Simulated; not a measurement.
Input file for the program:

Input:
```yaml
crystal:
  lattice:
    - [-2.0834235501, 2.0834235501, 4.7692412768]
    - [2.0834235501, -2.0834235501, 4.7692412768]
    - [2.0834235501, 2.0834235501, -4.7692412768]
  atoms:
    - { symbol: Y, position: [0.0, 0.0, 0.0] }
    - { symbol: Si, position: [0.3669329252, 0.3669329252, 0.0] }
    - { symbol: Si, position: [0.6330670748, 0.6330670748, 0.0] }
    - { symbol: Ru, position: [0.25, 0.75, 0.5] }
    - { symbol: Ru, position: [0.75, 0.25, 0.5] }
kpoints:
  mp_grid: { grid: [14, 14, 14] }
hamiltonian:
  xc: r2scan
  pseudopotentials: { paw: { folder: ./paw }, kind: paw }
scf:
  occupations: { method: gaussian, width: 0.05 }
relax:
  f_tol: 0.01
  max_steps: 60
  cell: { stress_tol: 0.015 }
output: { eigenvalues: true }
```

Output (shortened):

```
Pseudopotential: Y, paw, valence charge 11
Pseudopotential: Si, paw, valence charge 4
Pseudopotential: Ru, paw, valence charge 16
Functional definition: r2SCAN
Crystal: 5 atoms, lattice volume = 82.806 Å³
Basis set: ecut = 500 eV, 2105 PW (Γ), exchange–correlation on 180×180×180 points (64 copies of the dense FFT grid, shifted against one another)
Bands: 31, of which v1, the nominal top of the filled ones, is band 26 counted from 1 (25 counted from 0)
Symmetry: 16 space group operations
Space group: I4/mmm (ITA 139), of the structure as read, at distance tolerance 4.4e-5 Å
k-points: 244 of 2744
SCF iter   1: F=—  HF=-16927.808197 eV  |F-HF|=—  |Δ(HF+E_count)|=         —  Δρ=1.40e-1  dr2=2.57e1  dr2_τ=8.74e-1  ethr=3.10e-3  ⟨swp⟩=6.1  Hψ=32144  notcnv=0
preconditioner: auto → Kerker (q_TF=auto, 2.517 Å⁻¹)
SCF iter   2: F=—  HF=-16924.074396 eV  |F-HF|=—  |Δ(HF+E_count)|=    3.73e0  Δρ=3.33e-2  dr2=1.11e0  dr2_τ=1.11e0  ethr=3.10e-3  ⟨swp⟩=3.4  Hψ=18738  notcnv=0  defer=265
SCF iter   3: F=—  HF=-16924.176838 eV  |F-HF|=—  |Δ(HF+E_count)|=   1.02e-1  Δρ=1.83e-2  dr2=2.33e-1  dr2_τ=7.76e-3  ethr=2.18e-3  ⟨swp⟩=2.1  Hψ=10578  notcnv=0  defer=286
SCF iter   4: F=—  HF=-16924.229567 eV  |F-HF|=—  |Δ(HF+E_count)|=   5.27e-2  Δρ=3.36e-3  dr2=9.80e-3  dr2_τ=1.88e-3  ethr=4.57e-4  ⟨swp⟩=3.0  Hψ=13524  notcnv=0  defer=287
SCF iter   5: F=—  HF=-16924.233488 eV  |F-HF|=—  |Δ(HF+E_count)|=   3.92e-3  Δρ=9.05e-4  dr2=1.25e-3  dr2_τ=6.12e-5  ethr=1.92e-5  ⟨swp⟩=2.2  Hψ=11976  notcnv=0  defer=282
SCF iter   6: F=—  HF=-16924.234025 eV  |F-HF|=—  |Δ(HF+E_count)|=   5.37e-4  Δρ=3.58e-4  dr2=2.36e-4  dr2_τ=6.97e-6  ethr=2.45e-6  ⟨swp⟩=2.0  Hψ=10457  notcnv=0  defer=282
SCF iter   7: F=—  HF=-16924.234075 eV  |F-HF|=—  |Δ(HF+E_count)|=   5.00e-5  Δρ=7.77e-5  dr2=7.97e-6  dr2_τ=2.96e-7  ethr=4.63e-7  ⟨swp⟩=2.0  Hψ=10480  notcnv=0  defer=282
SCF iter   8: F=—  HF=-16924.234168 eV  |F-HF|=—  |Δ(HF+E_count)|=   9.26e-5  Δρ=2.82e-5  dr2=1.08e-6  dr2_τ=5.05e-8  ethr=1.56e-8  ⟨swp⟩=2.0  Hψ=11578  notcnv=0  defer=282
SCF iter   9: F=-16924.234168 eV  HF=-16924.234168 eV  |F-HF|=4.18e-10  |Δ(HF+E_count)|=   1.60e-7  Δρ=5.41e-6  dr2=2.64e-8  dr2_τ=1.46e-9  ethr=1.96e-10  ⟨swp⟩=9.3  Hψ=37250  notcnv=0
SCF 1 converged in 9 iterations: F = -16924.234168 eV  dr2 = 2.64e-8
relax step   1: F+E_penalty+E_count = -16924.23416782 eV  Δ(F+E_penalty+E_count) = +0.000e0 eV  max|allowed force component| = 6.419e-3 eV/Å  Δτ_max = 0.0000 Å  P = -0.006 GPa  Ω = 82.806 Å³  (9 SCF iters, dr2 threshold 1.00e-7 eV, accepted)
Crystal: 5 atoms, lattice volume = 82.806 Å³
iter 1 solved again at ethr=1.50e-7 eV; its pass at ethr=3.10e-3 eV (dr2=7.66e-5 eV) is discarded
SCF iter   1: F=—  HF=-16924.234079 eV  |F-HF|=—  |Δ(HF+E_count)|=         —  Δρ=5.33e-6  dr2=2.69e-8  dr2_τ=1.14e-9  ethr=1.50e-7  ⟨swp⟩=3.6  Hψ=52736  notcnv=0
preconditioner: auto → Kerker (q_TF=auto, 2.517 Å⁻¹)
SCF iter   2: F=—  HF=-16924.234168 eV  |F-HF|=—  |Δ(HF+E_count)|=   8.85e-5  Δρ=3.61e-6  dr2=1.26e-8  dr2_τ=3.11e-10  ethr=5.28e-11  ⟨swp⟩=2.6  Hψ=14537  notcnv=0
SCF iter   3: F=—  HF=-16924.234168 eV  |F-HF|=—  |Δ(HF+E_count)|=   4.82e-9  Δρ=8.37e-7  dr2=5.95e-10  dr2_τ=2.33e-10  ethr=2.48e-11  ⟨swp⟩=2.0  Hψ=11865  notcnv=0
SCF iter   4: F=—  HF=-16924.234168 eV  |F-HF|=—  |Δ(HF+E_count)|=  4.69e-10  Δρ=4.97e-7  dr2=4.00e-10  dr2_τ=4.85e-11  ethr=1.17e-12  ⟨swp⟩=2.0  Hψ=11108  notcnv=0
SCF iter   5: F=—  HF=-16924.234168 eV  |F-HF|=—  |Δ(HF+E_count)|=  7.28e-12  Δρ=1.76e-7  dr2=3.97e-11  dr2_τ=4.40e-12  ethr=1.00e-12  ⟨swp⟩=2.0  Hψ=9626  notcnv=0
SCF iter   6: F=—  HF=-16924.234168 eV  |F-HF|=—  |Δ(HF+E_count)|=  1.46e-11  Δρ=7.32e-8  dr2=8.38e-12  dr2_τ=1.10e-12  ethr=1.00e-12  ⟨swp⟩=1.0  Hψ=7564  notcnv=0
SCF iter   7: F=-16924.234168 eV  HF=-16924.234168 eV  |F-HF|=3.64e-12  |Δ(HF+E_count)|=  7.28e-12  Δρ=2.85e-8  dr2=1.08e-12  dr2_τ=1.63e-13  ethr=1.00e-12  ⟨swp⟩=5.0  Hψ=30151  notcnv=0
SCF 2 converged in 7 iterations: F = -16924.234168 eV  dr2 = 1.08e-12
relax step   2: F+E_penalty+E_count = -16924.23416783 eV  Δ(F+E_penalty+E_count) = -8.407e-9 eV  max|allowed force component| = 6.417e-3 eV/Å  Δτ_max = 0.0000 Å  P = -0.006 GPa  Ω = 82.806 Å³  stress off target by 8.48e-3 GPa  SCF on the basis re-selected at …
basis re-selected at this cell: Δ(F+E_penalty+E_count) = -8.407e-9 eV, ΔP = +0.000 GPa vs the last step
the relaxation is at rest under the 16 symmetry operations that the run kept from its start: a minimum is not shown …
SCF converged after 7 iterations
Free energy (F): -16924.234168 eV
Harris-Foulkes:  -16924.234168 eV  (|F-HF|=3.64e-12)
Internal energy: -16924.231520 eV  (E = F + TS)
E sigma→0 (E₀):  -16924.232844 eV
Entropy (-TS):   -0.002648 eV (-0.530 meV/atom)
Fermi energy:    14.624555 eV
--- Per-component energies (eV) ---
  E_band       = -396.966460
  E_kinetic    = 1328.616806
  E_local      = -4621.903109  (includes V_loc(G=0)·N_el)
  E_nonlocal   = 898.497818
  E_hartree    = 1697.172395
  E_xc         = -611.323742
  E_vxc        = -818.964856  (∫ρ·V_xc dr)
  E_paw        = -10910.491641  (= ΣΔE_a)
  E_vpaw       = -629.821566  (= ΣTr[D̂ρ^β])
  E_aug_tail   = 0.001365  (compensation charges beyond the density's cutoff)
  E_vtau       = 52.262353  (kinetic-family band-sum trace: ∫τ·v_τ [+ j·A + Jᵃ·Aᵃ] dr)
  E_ewald      = -4703.872688
  E_core_change = -0.928723  (= ΣΔE_core)
  E_smearing   = -0.002648  (= −TS)
  E_closure    = 0.000000  (closes the sum)
  Σ components = -16924.234168   (vs F -16924.234168, Δ=0.00e0)
  [band-id]    e_kinetic+e_local+e_nonlocal+2·e_hartree+e_vxc+e_vpaw+e_augmentation_tail+e_vtau = -396.966399   (vs E_band -396.966460, Δ=6.06e-5)
--- Forces (eV/Å), atoms counted from 1 ---
  atom   1  Y      0.00000000     0.00000000     0.00000000
  atom   2  Si     0.00000000     0.00000000     0.00641718
  atom   3  Si     0.00000000     0.00000000    -0.00641718
  atom   4  Ru     0.00000000     0.00000000     0.00000000
  atom   5  Ru     0.00000000     0.00000000     0.00000000
  max |Σ_I F_I| component: 5.20e-18 eV/Å
--- Stress (GPa, compression-positive) ---
       -0.008483       0.000000       0.000000
        0.000000      -0.008483       0.000000
        0.000000       0.000000      -0.001801
  P = ⅓ Tr σ = -0.0063 GPa (-0.063 kbar)
--- Band table (eV; the first three rows and the last of 244) ---
  k-point 0: bands = ["-59.5702", "-59.5268", "-29.3797", "-29.0040", "-29.0040", "-28.7693", "-28.7693", "-28.7676", "-28.7089", "-8.7362", "-8.7362", "-8.6480", "3.7528", "6.8910", "8.7481", "10.4182", "10.4182", "10.7032", "12.5244", "12.7935", "12.7935", …
  k-point 1: bands = ["-59.5691", "-59.5279", "-29.3797", "-29.0058", "-28.9913", "-28.7826", "-28.7681", "-28.7660", "-28.7103", "-8.7406", "-8.7392", "-8.6475", "3.8443", "6.9335", "8.8342", "10.2443", "10.4764", "10.8329", "12.1499", "12.6119", "13.1970", …
  k-point 2: bands = ["-59.5660", "-59.5309", "-29.3800", "-29.0109", "-28.9557", "-28.8194", "-28.7646", "-28.7617", "-28.7142", "-8.7526", "-8.7478", "-8.6462", "4.1025", "7.0519", "9.0380", "9.9707", "10.6417", "11.0603", "11.7565", "12.0230", "13.4827", …
  k-point 243: bands = ["-59.5701", "-59.5269", "-29.3986", "-29.0042", "-29.0042", "-28.7693", "-28.7693", "-28.7472", "-28.7084", "-8.7329", "-8.7329", "-8.6704", "4.9953", "5.3115", "8.8672", "10.4494", "10.4494", "10.7890", "11.8217", "12.1721", …
--- Relaxed structure (1 steps of the walk, 1 accepted, 1 SCFs on fresh bases) ---
  F+E_penalty+E_count = -16924.23416783 eV   max|allowed force component| = 6.417e-3 eV/Å   (the final SCF, on the basis selected at the relaxed cell)
  cell:  # Å, volume = 82.8065 Å³
    - [-2.0834235501, 2.0834235501, 4.7692412768]
    - [2.0834235501, -2.0834235501, 4.7692412768]
    - [2.0834235501, 2.0834235501, -4.7692412768]
  atoms:
    - { symbol: Y, position: [0.0, 0.0, 0.0] }
    - { symbol: Si, position: [0.36693292520000004, 0.36693292520000004, 0.0] }
    - { symbol: Si, position: [0.6330670748000001, 0.6330670748000001, 0.0] }
    - { symbol: Ru, position: [0.25000000000000006, 0.75, 0.5] }
    - { symbol: Ru, position: [0.75, 0.25000000000000006, 0.5] }
```

Cost: very roughly 100 core-seconds on shared cores.

The first step of the workflow began from a Materials Project structure, measured or hypothetical; the Crystallography Open Database files this formula in space group No. 139, but the cells were not matched. Whether it is the stable phase at ambient conditions was not checked. The cell was relaxed with r²SCAN under the symmetry of its start; whether a distortion lowers the energy is not shown. The run is not spin-polarised. Spin–orbit coupling is left out wherever it is not named.

Potentials: the earlier of the program's two PAW sets. The files were generated under PBE; for other functionals the program regenerates the frozen cores, and for LDA and PBEsol the local potential too.

The program is a plane-wave DFT code.
